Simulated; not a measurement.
Crystals of one space group, with the same sites and like axis ratios (I4_1md), relaxed and computed with PBE in a plane-wave PAW code.

```json
[
 {"crystal": "MnGe", "a (Å)": "3.403", "V (Å³/atom)": "14.54", "ΔH_f (eV/atom)": "0.03", "spin order and moments (μB)": "antiferromagnetic; net 0.00 per atom; largest site about 2.7"},
 {"crystal": "FeGe", "a (Å)": "3.245", "V (Å³/atom)": "13.60", "ΔH_f (eV/atom)": "0.04", "spin order and moments (μB)": "antiferromagnetic; net 0.00 per atom; largest site about 1.4"},
 {"crystal": "GeMo", "a (Å)": "___", "V (Å³/atom)": "___", "ΔH_f (eV/atom)": "___", "spin order and moments (μB)": "not spin-polarised"},
 {"crystal": "TaGe", "a (Å)": "3.477", "V (Å³/atom)": "18.09", "ΔH_f (eV/atom)": "-0.02", "spin order and moments (μB)": "not spin-polarised"},
 {"crystal": "GeW", "a (Å)": "3.445", "V (Å³/atom)": "16.31", "ΔH_f (eV/atom)": "0.21", "spin order and moments (μB)": "not spin-polarised"}
]
```

**Question.** What belongs in the gaps?

**Answer.** 
- GeMo, a (Å): 3.439
- GeMo, V (Å³/atom): 16.24
- GeMo, ΔH_f (eV/atom): -0.05

Spin orders computed, not proven ground states: MnGe, I4_1md (Mn on 4a, Ge on 4a) antiferromagnetic; FeGe, I4_1md (Fe on 4a, Ge on 4a) antiferromagnetic. Constructed cells (a structure type filled with these elements, in neither database checked): MnGe, I4_1md (Mn on 4a, Ge on 4a); FeGe, I4_1md (Fe on 4a, Ge on 4a); GeMo, I4_1md (Mo on 4a, Ge on 4a); TaGe, I4_1md (Ta on 4a, Ge on 4a); GeW, I4_1md (W on 4a, Ge on 4a). All cells were relaxed under the symmetry of their starts (and spin orders); stability against distortions was not tested throughout. Rows with no word on spin ran without spin polarisation. Scalar-relativistic: spin–orbit coupling is off unless named, which matters more the heavier the elements.

Potentials: the later of the program's two PAW sets.

Formation energies count from the lowest solids of the elements computed at the same level, not from gases.
